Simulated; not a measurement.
Level: r2SCAN, no spin polarisation; 500 eV; 4×4×3 (shifted by 0, 0.5, 0.5 steps) mesh; fermi-dirac occupations (width 0.1 eV); the program, fixed geometry.

Computed maps in the lattice plane spanned by a (left to right, 5.82 Å, 18 points from zero) and b (bottom to top, 5.84 Å, 18 points from zero), 120° apart, at height 0.826 along c. The fields are smooth PAW ones with compensation charges, not the true ones near nuclei.

Valence density. Digits on a logarithmic scale: 0 up to 0.03 e/Å³, each further digit a factor of 1.6, 9 from 1.3 e/Å³ up:
```
001233333334443100
110112355542211122
320024788752112444
521258999852235776
532489999852469998
523699999743699998
424799998535899997
224799985336999985
224677642246899863
223444323457898653
321122345668998655
421013678889998876
520136999999999998
521259999988899998
311479999877999996
202589998657999974
002578975446899752
002456543235676420
```

ELF. Ten even steps from '0' (0.00) to '9' (0.88):
```
000243000001442000
000000035300000000
410004899840001465
730069999960047888
820399889940389999
700898589801898699
302999899305993598
004999994016876885
002899830014788741
000353000013676410
200000145334665334
610003898765556678
820048998875578899
710289846865686699
400599548734872698
001699898315887996
001699985016999961
001588740015898500
```

The cell is K3NaSe2O8. Which atoms lie within 0.2 Å of this plane, and where (fractions of a and b)?

K at (0.34, 0.67), O at (0.37, 0.19), O at (0.80, 0.62), O at (0.80, 0.17). The whole cell:
```
Se K Na O
1.0
     5.82442    0.01167    0.01759
    -2.90210    5.06620    0.01404
     0.02249    0.03371    7.41047
Se K Na O
2 3 1 8
Cartesian
  -0.0781 3.4183 2.0168
  2.9466 1.6836 5.6037
  0.0546 3.4463 6.1391
  3.0738 1.7911 1.3223
  -0.0264 0.1755 3.5276
  5.7611 0.0330 0.1123
  -0.0920 3.3580 3.6311
  3.0018 1.6135 3.6957
  -0.0298 1.8097 1.6663
  1.2963 3.9610 1.6255
  -1.4145 4.0341 1.5673
  1.6297 0.9740 6.1622
  2.8722 3.2001 6.0949
  4.1637 0.8984 6.1675
```

Origin: a known structure type with other elements, at an estimated volume, so it need not be a known compound. Caveats: atoms or cell far from equilibrium.

The run behind this (14 atoms in its input) took 6.4 min of wall time on one thread (processor not recorded). The program was a development build.
